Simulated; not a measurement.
Computed with an electronic-structure code (plane waves, PAW, 600 eV cutoff): PBEsol, scalar-relativistic, no spin polarisation, 8×8×8 k-mesh, Gaussian smearing of 0.05 eV; PAW files: the program's generated set soft_2.

A crystal of composition XPdSi, relaxed at this level of theory, gives this pattern between 10° and 80°.

Cu Kα1 powder pattern (kinematic, no thermal factors).
2θ (°) (relative intensity): 19.68 (3), 24.19 (29), 31.38 (100), 39.98 (13), 42.56 (32), 47.28 (10), 47.30 (3), 49.55 (5), 53.82 (22), 59.81 (23), 65.48 (4), 67.28 (11), 67.33 (4), 70.92 (20), 77.89 (6)

Q: Which lattice and cell does the pattern come from?

A: Hexagonal, space group P-6m2 (No. 187), a = 4.245 Å, b = 4.245 Å, c = 4.506 Å, α = 90.00°, β = 90.00°, γ = 120.00°. The line positions fix the lattice at most, not the space group, and lines under 1 % of the strongest aren't listed; this is the group of the computed cell.

The calculation on XPdSi, where X is one element, gave:

| Item | Value |
| --- | --- |
| Band gap | zero (metallic) |
| Density of states at the Fermi level | about 0.6 states/(eV·atom) |
| f electrons (orthogonalised atomic orbitals) | X 0.49 |
| Formation energy from the elements (0 K, uncorrected) | -0.88 eV/atom |

Sites: X on 1a, Pd on 1f, Si on 1d.

Q: Which element is X?
A. Pa
B. Fr
C. Ac
D. Th

A: C. X is Ac, so the compound is AcPdSi.

The start was a prototype's sites filled with these elements, not a measured cell.

Scalar-relativistic only: spin–orbit splittings of the heavy atoms' levels are missing. The cell is a metal with an odd number of electrons, and spin polarisation wasn't tried.

Time and hardware: a run of the PBEsol single point behind this (3 atoms in its input) took 33 s (wall time) on 4 threads (processor not recorded). The program was a development build.
